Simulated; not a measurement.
YPO$_{4}$:
Space group I4₁/amd, origin choice 1 (No. 141); a = b = 6.9039 Å, c = 6.0252 Å, α = β = γ = 90.00°

```json
[
 {"atom": "Y", "site": "4a", "symmetry": "-4m2", "x": "0.0000", "y": "0.0000", "z": "0.0000"},
 {"atom": "P", "site": "4b", "symmetry": "-4m2", "x": "0.0000", "y": "0.0000", "z": "0.5000"},
 {"atom": "O", "site": "16h", "symmetry": ".m.", "x": "0.3254", "y": "0.0000", "z": "0.0907"}
]
```
(The calculation used a cell of 12 atoms; values per cell refer to that cell.)

Relaxed at zero pressure with r²SCAN (plane waves, PAW).

Question: The volume is lowered by 9 % and shape and atoms relax at that volume. What pressure results, and how do the axes share the change?

Answer: 17.8 GPa; a -3.6 %, b -3.6 %, c -2.0 %; the energy rises by 54 meV/atom.

Question: The gap sampled on the k-mesh is 6.59 eV before. And after?

Answer: 7.04 eV.

Question: Give the new structure.

Answer: 
Space group I4₁/amd, origin choice 1 (No. 141); a = b = 6.653 Å, c = 5.905 Å, α = β = γ = 90.00°

```csv
atom,site,symmetry,x,y,z
Y,4a,-4m2,0.0000,0.0000,0.0000
P,4b,-4m2,0.0000,0.0000,0.5000
O,16h,.m.,0.3208,0.0000,0.0905
```

The phase is kept; no other phase was compared at this pressure.

Space group I4_1/amd. The workflow started from a Materials Project entry (that database holds measured and hypothetical structures alike); the Crystallography Open Database files this formula in space group No. 141, but the cells were not matched. Its standing as an ambient phase is unchecked. The r²SCAN relaxation kept the symmetry of its start; whether a distortion lowers the energy is not shown. No spin polarisation was allowed. Spin–orbit coupling is left out wherever it is not named.

Potentials: the later of the program's two PAW sets.
